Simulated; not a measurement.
Two-dimensional CaSe, first-principles data

CaSe:
```yaml
crystal:
  lattice:
    - [4.12050, 0.00000, 0.00000]
    - [0.00000, 4.12050, 0.00000]
    - [0.00000, 0.00000, 33.00000]
  atoms:
    - { symbol: Ca, position: [0.00000, 0.50000, 0.45851] }
    - { symbol: Se, position: [0.50000, 0.00000, 0.45204] }
    - { symbol: Se, position: [0.00000, 0.50000, 0.54796] }
    - { symbol: Ca, position: [0.50000, 0.00000, 0.54149] }
```
Free-standing layer in the xy plane with vacuum along z and no interaction between images.

Method: the unnamed program at the PBE level (PAW). Lattice and atoms are relaxed at this level; other levels are named.

**Structure**

```yaml
In-plane lattice: a = 4.120 Å
distance_between_the_outermost_nuclei: 3.17 Å
```

**Electronic structure**

```yaml
band_gap: 2.40 eV (direct)
valence_band_maximum: at Γ
conduction_band_minimum: at Γ
Ionisation potential (Kohn–Sham): 4.93 eV
Electron affinity (Kohn–Sham): 2.53 eV
Electron effective mass, in the valley at Γ: 0.29 mₑ
Hole effective mass, in the valley at Γ: "along x, band 1: 0.86 mₑ; band 2: 0.23 mₑ (the bands meet at Γ and are warped, so the masses differ along the diagonal)"
Electron effective mass with spin–orbit coupling, in the valley at Γ: 0.29 mₑ
Hole effective mass with spin–orbit coupling, in the valley at Γ: 0.35 mₑ
Gap with spin–orbit coupling: 2.27 eV
```

Space group P4/nmm (square). The layer was typed in or built on a layer type; whether it exists free-standing was not checked. The cell was relaxed with PBE under the symmetry of its start; its stability against distortions is not shown here. Spin–orbit coupling is left out wherever it is not named.

Potentials: the later of the program's two PAW sets.
